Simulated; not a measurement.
## HfBe₂ as a host for H

All numbers below come from DFT PBE, scalar-relativistic, plane waves, PAW.

Plane waves to 420 eV, a k mesh through Γ of 12×12×12 on the computed 3-atom cell and Gaussian smearing (0.10 eV); no spin polarisation for the host; each changed cell takes a mesh and smearing chosen by its own gap and starts from the host's moments or customary ones, or runs without spin. Cells and atoms are relaxed to the nearest stationary point that keeps the symmetry of their start (forces under 0.02 to 0.04 eV/Å, stress under 0.1 to 0.2 GPa); energies are at zero smearing, without zero-point or thermal terms.

Relaxed host (gap on the mesh 0 eV):

```xyz
3
Lattice="3.7798 0.0000 0.0000 -1.8899 3.2734 0.0000 0.0000 0.0000 3.1825" Properties=species:S:1:pos:R:3 pbc="T T T"
Hf    0.0000    0.0000    0.0000
Be    0.0000    2.1822    1.5912
Be    1.8899    1.0911    1.5912
```

Cases: (1) 2 H in a 1×1×1 repeat of the cell, at (0.333 0.667 0.000), (0.667 0.333 0.000) in fractions of that repeat, 1.59 Å from the nearest atom of the relaxed host; (2) 1 H in a 2×1×2 repeat of the cell, at (0.167 0.667 0.000) in fractions of that repeat, 1.59 Å from the nearest atom of the relaxed host.

The table gives the energy per H taken from half an H2 molecule (negative: uptake is favourable), the swelling and the final surroundings.

```
case formula energy per H (eV)  ΔV (%) principal strains (%) nearest host atoms of the first H  gap (eV)
   1  HfBe2H2              -0.33    +3.1         +7.8 -2.2 -2.2                 2 (Be) from 1.72 Å         0
   2  Hf4Be8H              -0.71    +0.1         +0.3 +0.3 -0.5                 2 (Be) from 1.70 Å         0
```

Each ion keeps what symmetry its start has, so a lower place off a symmetric site can be missed, above all for H.

Relaxed structure of case 2, the lowest per ion:

```cif
data_structure
_symmetry_space_group_name_H-M 'Pmm2'
_symmetry_Int_Tables_number 25
_cell_length_a 3.7897
_cell_length_b 6.3338
_cell_length_c 6.5654
_cell_angle_alpha 90.000
_cell_angle_beta 90.000
_cell_angle_gamma 90.000
_cell_volume 157.59
loop_
_atom_site_label
_atom_site_type_symbol
_atom_site_symmetry_multiplicity
_atom_site_Wyckoff_symbol
_atom_site_fract_x
_atom_site_fract_y
_atom_site_fract_z
_atom_site_occupancy
Hf1 Hf 1 c 0.50000 0.00000 0.48861 1
Hf2 Hf 1 d 0.50000 0.50000 0.51152 1
Hf3 Hf 1 a 0.00000 0.00000 0.01102 1
Hf4 Hf 1 b 0.00000 0.50000 0.98615 1
Be1 Be 2 h 0.50000 0.26848 0.16722 1
Be2 Be 2 g 0.00000 0.22192 0.66636 1
Be3 Be 2 g 0.00000 0.28016 0.33447 1
Be4 Be 2 h 0.50000 0.25039 0.83219 1
H1 H 1 c 0.50000 0.00000 0.16890 1
```

Spin-orbit coupling is left out.

Cost: 3 runs of about 16 core-minutes in all, on Arm Neoverse V2 (shared hosts).